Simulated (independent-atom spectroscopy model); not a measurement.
## X-ray reflectivity of LiF / NbN / Si

Calculated: specular X-ray reflectivity by Parratt recursion with Névot-Croce roughness and Henke factors; no beam divergence or background; θ is the grazing angle of incidence, not 2θ. Photon energy 10000 eV; layers from the top.

```tsv
layer	density (g/cm³)	thickness (nm)	roughness of its top (nm)
LiF	2.33	24.7	0.57
NbN	7.59	7.37	0.98
Si	2.33	substrate	0.82
```

(θ (°), log₁₀ R): (0.070, 0.00), (0.090, 0.00), (0.110, 0.00), (0.130, 0.00), (0.150, 0.00), (0.170, -0.01), (0.190, -0.04), (0.210, -0.19), (0.230, -0.15), (0.250, -0.17), (0.270, -0.30), (0.290, -0.50), (0.310, -0.56), (0.330, -0.56), (0.350, -0.66), (0.370, -0.89), (0.390, -1.20), (0.410, -1.37), (0.430, -1.39), (0.450, -1.48), (0.470, -1.76), (0.490, -2.31), (0.510, -3.15), (0.530, -3.03), (0.550, -2.97), (0.570, -3.41), (0.590, -3.57), (0.610, -2.96), (0.630, -2.76), (0.650, -2.83), (0.670, -3.16), (0.690, -3.35), (0.710, -3.01), (0.730, -2.79), (0.750, -2.77), (0.770, -2.96), (0.790, -3.33), (0.810, -3.63), (0.830, -3.42), (0.850, -3.27), (0.870, -3.33), (0.890, -3.63), (0.910, -4.31), (0.930, -5.18), (0.950, -4.32), (0.970, -4.16), (0.990, -4.39), (1.010, -5.02), (1.030, -4.87), (1.050, -4.43)

The reflectivity stays below one half from 0.29° on. Away from its ends the grid shows 7 minima deeper than 0.02 in log₁₀ R, and log₁₀ R is -4.4 at 1.05°.
